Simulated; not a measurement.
RaSe in the zincblende structure

Level of theory: DFT, PBE, scalar-relativistic, no spin polarisation; plane waves to 600 eV with PAW datasets, 6×6×6 k-mesh, Gaussian smearing of 0.05 eV. The datasets are the program's generated set soft_2.

```
Ra Se
1.0
     0.00000    3.76441    3.76441
     3.76441    0.00000    3.76441
     3.76441    3.76441    0.00000
Ra Se
1 1
Direct
  0.00000 0.00000 0.00000
  0.25000 0.25000 0.25000
```

This is a trial structure: the heavier alkaline earths' oxides and chalcogenides take the rock-salt structure.

The run above is the reference. The same cell was run again with other input settings; several of them aren't fit for production, so the rows show the settings' effect and aren't properties of the material.

```tsv
keys changed	outcome	ΔE (meV/atom)	P (GPa)	gap on the mesh (eV)	cell moment (μB)	largest force component (eV/Å)	SCF iterations	rough core-seconds	new warnings
none (reference)	converged	0.0	0.0	1.98	–	0.000	–	–	–
scf.convergence.dr2_threshold: 1e-09	converged	0.0	0.0	1.98	–	0.000	9	8	stress scf threshold loose
basis.xc_grid: 3; scf.initial_density.chi_scale: 0.3	converged	0.0	0.0	1.98	–	0.000	9	10	–
```

These changes also left energy (to 0.1 meV/atom), pressure, gap, moment and forces as in the reference: scf.n_extra_bands: 1 | scf.algorithm: "direct_min" | crystal.symmetry: {"detect": false}.

ΔE is the energy with the smearing extrapolated to zero. It is left out where the change alters the Hamiltonian or the spin treatment. The varied runs start from atomic densities (corrected by the program's trained start where that serves), with the default search for lower states unless a row changes it.

Task: What happens with these changes: kpoints.mp_grid.grid: [6, 6, 6] → [9, 9, 9]?

Result: outcome converged, ΔE (meV/atom) 0.0, P (GPa) 0.0, gap on the mesh (eV) 2.01, largest force component (eV/Å) 0.000, SCF iterations 8, rough core-seconds 12.

Task: What happens with these changes: basis.ecutwfc: 600 → "200 eV"; hamiltonian.xc: "pbe" → "revpbe"?

Result: outcome converged, P (GPa) -1.0, gap on the mesh (eV) 2.15, largest force component (eV/Å) 0.000, SCF iterations 8, rough core-seconds 2.3, new warnings cutoff below recommended.

Changing scf.algorithm only steers the path to self-consistency, so the energy stays within 0.5 meV/atom.

1 further run (cut off, refused for memory, with changed atoms or starts, or in doubt) is left out.

Of the reference: Kohn–Sham gaps of semilocal functionals lie under measured ones, often by a third or more. Spin–orbit coupling, which matters for such heavy elements, is left out.

Hardware used for the timed runs behind this: 2 threads of Arm Neoverse V2. The hosts were shared, and the program was a development build.
